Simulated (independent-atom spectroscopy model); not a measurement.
Simulated microprobe data: single-scattering Monte Carlo (8000 tracks, Dirac elastic cross sections, Joy-Luo stopping), k-ratios against notional pure-element standards, absorption on the way out, no fluorescence or Coster-Kronig feeding. H to Be give no line.

Problem. At 10 keV and take-off angle 40° a compound of density 4.332 g/cm³ gives the k-ratios Cs Lα 0.205, I Lα 0.791. It holds only these elements. What is its simplest formula?

Solution. The composition follows by iterating the matrix correction: CsI₄, with mass fractions Cs 20.7 %, I 79.3 %. The matrix corrections, mass fraction over k-ratio, are Cs 1.01, I 1.00; the escaping fractions of the generated X-rays are Cs 0.97, I 0.96.

Run: 0.31 s of CPU time on 1 thread of Intel(R) Xeon(R) Processor @ 2.60GHz (shared host), peak memory 0.87 GiB. The time includes the standards where they had not yet been cached.
